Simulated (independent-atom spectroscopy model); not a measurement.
Mn₃As: photoelectron survey

Material: Mn₃As, density 6.597 g/cm³ (from a DFT-relaxed cell). Simulated without chemical shifts from Dirac-Slater cross sections, dipole angular factors and TPP-2M paths; analyser transmission is flat. The TPP-2M gap parameter is set to 0, which shortens the paths if the solid is an insulator. At this photon energy non-dipole terms are ignored and TPP-2M is extrapolated. Listed are full shells bound by more than 14 eV, with kinetic energy above 150 eV and area above 1 % of the strongest (a doublet is listed only if both partners pass the cuts on binding and kinetic energy, and then whole if its stronger partner passes 1 %); Auger lines and the 2s levels of N, O and F are left out, and shallow levels are bands in real solids.

Conditions: photon energy 2984.3 eV, 54.7° between source and analyser.

| binding energy (eV) | assignment | relative intensity |
| --- | --- | --- |
| 41.7 | As 3d | 5.2 |
| 47.2 | Mn 3p | 21.2 |
| 82.3 | Mn 3s | 16.4 |
| 141.2 | As 3p3/2 | 16.0 |
| 146.2 | As 3p1/2 | 8.5 |
| 204.7 | As 3s | 11.6 |
| 638.7 | Mn 2p3/2 | 100.0 |
| 649.9 | Mn 2p1/2 | 52.3 |
| 769.1 | Mn 2s | 91.0 |
| 1323.6 | As 2p3/2 | 90.0 |
| 1359.1 | As 2p1/2 | 46.9 |
| 1527.0 | As 2s | 41.5 |

Question: How do the shares of the listed intensity compare with the atomic fractions?

Answer: Mn: 56.1 % of the intensity, 75.0 % of the atoms; As: 43.9 % of the intensity, 25.0 % of the atoms. Subshell cross sections and mean free paths differ from peak to peak.
